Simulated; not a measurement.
The relaxed structure here is a generated cell of AlRu: the first start was made by placing the elements on the sites of a structure type, and the end was not matched to a known phase here, so it may be hypothetical.

A relaxed structure of AlRu. Space group P4/nmm (No. 129), AFLOW prototype AB_tP4_129_c_c (B11, as in TiCu). Level of theory: r2SCAN (plane waves to 500 eV, PAW, scalar-relativistic).

```cif
data_Al2Ru2
_chemical_formula_sum 'Ru2 Al2'
_space_group_name_H-M_alt 'P4/nmm :1'
_space_group_IT_number 129
_space_group_name_Hall 'P 4ab 2ab -1ab'
_cell_length_a 3.09210
_cell_length_b 3.09210
_cell_length_c 5.74102
_cell_angle_alpha 90.000
_cell_angle_beta 90.000
_cell_angle_gamma 90.000
loop_
_space_group_symop_operation_xyz
  'x, y, z'
  '-y+1/2, x+1/2, z'
  '-x, -y, z'
  'y+1/2, -x+1/2, z'
  'x+1/2, -y+1/2, -z'
  '-y, -x, -z'
  '-x+1/2, y+1/2, -z'
  'y, x, -z'
  '-x+1/2, -y+1/2, -z'
  'y, -x, -z'
  'x+1/2, y+1/2, -z'
  '-y, x, -z'
  '-x, y, z'
  'y+1/2, x+1/2, z'
  'x, -y, z'
  '-y+1/2, -x+1/2, z'
loop_
_atom_site_label
_atom_site_type_symbol
_atom_site_symmetry_multiplicity
_atom_site_Wyckoff_symbol
_atom_site_fract_x
_atom_site_fract_y
_atom_site_fract_z
_atom_site_occupancy
Ru1 Ru 2 c 0.00000 0.50000 0.34769 1
Al1 Al 2 c 0.50000 0.00000 0.13643 1
```

For AlRu, the volume per atom comes out as 13.72 Å³, the density is 7.75 g/cm³ and the band gap is no gap (metallic). The density of states at the Fermi level comes out as about 0.73 states/eV/atom (0.05 eV Fermi–Dirac broadening, 15×15×8 k-mesh) and the shortest distances comes out as Al–Ru 2.50 Å; Al–Al 2.69 Å; Ru–Ru 2.80 Å. The k-mesh comes out as 15×15×8.

No spin polarisation in the result.

The run could not lose the symmetry of its start: the end is stationary, and may be a saddle point rather than a minimum.

It was reached from a disturbed copy of a Pm-3m (No. 221) cell (CsCl type), against which it lies +0.30 eV/atom.
